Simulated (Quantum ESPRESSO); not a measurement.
Field gradients of LiBH4 from the PAW reconstruction of the field gradient on a scalar-relativistic PBE ground state (a modified build of Quantum ESPRESSO, JTH datasets), 30 Ha, k-mesh 4×6×6 through Γ:

```xyz
12
Lattice="6.3952 0.0000 0.0000 0.0000 2.8158 2.7895 0.0000 -2.8158 2.7895" Properties=species:S:1:pos:R:3 pbc="T T T"
Li     3.1976     0.0000     0.0306
Li     0.0000     0.0000     0.0306
B      4.7964    -1.3136     4.1731
B      1.5988     1.3136     4.1731
H      3.8041     1.0252     1.9263
H      2.5911    -1.0252     1.9263
H      5.7887     1.0252     1.9263
H      0.6065    -1.0252     1.9263
H      4.7964    -0.1270     4.1921
H      1.5988     0.1270     4.1921
H      4.7964    -1.5615     2.9774
H      1.5988     1.5615     2.9774
```
The cell was made here from a computed Materials Project entry: H9 and its equivalents moved by 0.04 Å along (0.00, -0.76, -0.65), space group kept. The parent is LiBH4 in Ama2; whether this form has been observed was not checked. Stability against distortions was not tested.

Vzz is the sum of three terms, each taken along its main axis: the smooth valence density, the ions (nucleus and frozen core) with the augmentation charges of all other spheres, and the all-electron minus smooth density in the atom's own sphere. The split hangs on the datasets.  Cores are frozen. Against all-electron runs on small test molecules, this scheme's |Vzz| missed by +19 % on B, −3 to +1 % on H.

```csv
site,smooth valence density,ions and other spheres,own sphere,Vzz (a.u.)
"B (atoms 3, 4)",-0.015,-0.002,___,___
"H1 (atoms 5, 6, 7, 8)",-0.311,0.483,___,___
"H2 (atoms 9, 10)",-0.305,0.517,___,___
"H3 (atoms 11, 12)",-0.306,0.485,___,___
```

Problem. Some entries are withheld; supply them.

Solution. 
- B (atoms 3, 4), own sphere: -0.020
- B (atoms 3, 4), Vzz (a.u.): -0.037
- H1 (atoms 5, 6, 7, 8), own sphere: -0.001
- H1 (atoms 5, 6, 7, 8), Vzz (a.u.): 0.172
- H2 (atoms 9, 10), own sphere: -0.001
- H2 (atoms 9, 10), Vzz (a.u.): 0.212
- H3 (atoms 11, 12), own sphere: -0.001
- H3 (atoms 11, 12), Vzz (a.u.): 0.179
